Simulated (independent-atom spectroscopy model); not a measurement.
**X-ray fluorescence of K₂Si₄O₉**

Material: K₂Si₄O₉, density 2.35 g/cm³ (from a DFT-relaxed cell). Simulated primary fluorescence of a thick homogeneous sample (Sherman equation, xraylib cascade cross sections); no secondary enhancement or detector response. Only a fixed set of main lines is modelled (Kα, Kβ; from Sc Lℓ, Lη, Lα, Lβ1-4,6,15, Lγ1-3; from Gd Mα and Mβ, which are rough), and Siegbahn partners within 80 eV are merged at their weighted mean. Lines under 1 keV or 0.3 % are left out.

Conditions: 59.54 keV photons, incidence 45°, take-off 45° from the surface.

```csv
energy (keV),assignment,relative intensity,depth (μm)
1.740,"Si Kα1,2",7.5,3.8
3.313,"K Kα1,2",100.0,8.4
3.590,"K Kβ1,3",14.4,10
```

The depth is the 1/e sampling depth of each line in this geometry.

Q: How do the shares of the listed intensity compare with the atomic fractions?

A: K: 93.9 % of the intensity, 13.3 % of the atoms; Si: 6.1 % of the intensity, 26.7 % of the atoms. Excitation, fluorescence yield and absorption in the matrix differ from line to line. No peak is listed for O (not excited, outside the range or under the cut).
